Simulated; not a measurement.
Is this PtWSe4 stable against decomposition?

All numbers below come from an electronic-structure code, DFT PBE, scalar-relativistic, plane waves, PAW. All cells share a 420 eV cutoff and Γ-centred k meshes spaced at most about 0.3 Å⁻¹ (about 0.25 or finer for metals, 2π included). No spin polarisation.

Energies over the elements count from the elements' standard structures at the same level, with no fitted energy shifts.

All energies are static (0 K, no zero-point motion). Weakly bound directions are ill-defined at this level, which has no dispersion term (PtSe2 P-3m1, WSe2 P6_3/mmc). These runs have no spin–orbit coupling, which can matter for Pt and W. The reference form of Se is held partly by dispersion forces, which this level lacks.

The competitors are the elements and 9 reference phases of this chemical system (from databases or known types, among them Pt2W, Pt3W, Pt5Se4, PtSe, PtSe2, PtW, WSe, WSe2), relaxed at the same level; other known phases may be missing.

The candidate was reached from: CaSnF4 type (P4/mmm).

```xyz
6
Lattice="4.3833 0.0000 0.0000 0.0000 4.3833 0.0000 0.0000 0.0000 6.2495" Properties=species:S:1:pos:R:3 pbc="T T T"
Pt    2.1917    2.1917    0.0000
W     0.0000    0.0000    3.1248
Se    2.1917    0.0000    1.6178
Se    2.1917    0.0000    4.6317
Se    0.0000    2.1917    4.6317
Se    0.0000    2.1917    1.6178
```

Question: Is it stable, and against what?

Answer: Not stable. Its formation energy is 0.045 eV/atom. The lowest competing mixture at this composition is this:

```csv
phase,space group,source,share of atoms,ΔE_f (eV/atom)
PtSe2,P-3m1 (No. 164),Materials Project,0.5000,-0.398
WSe2,P6_3/mmc (No. 194),COD,0.5000,-0.561
```

The mixture lies at -0.480 eV/atom, and the candidate lies 0.53 eV/atom above it (0.52 eV/atom from unrounded values). The candidate matches no cell in the subsets of the Crystallography Open Database and the Materials Project at hand. A phase this far over the hull is unlikely to be made.
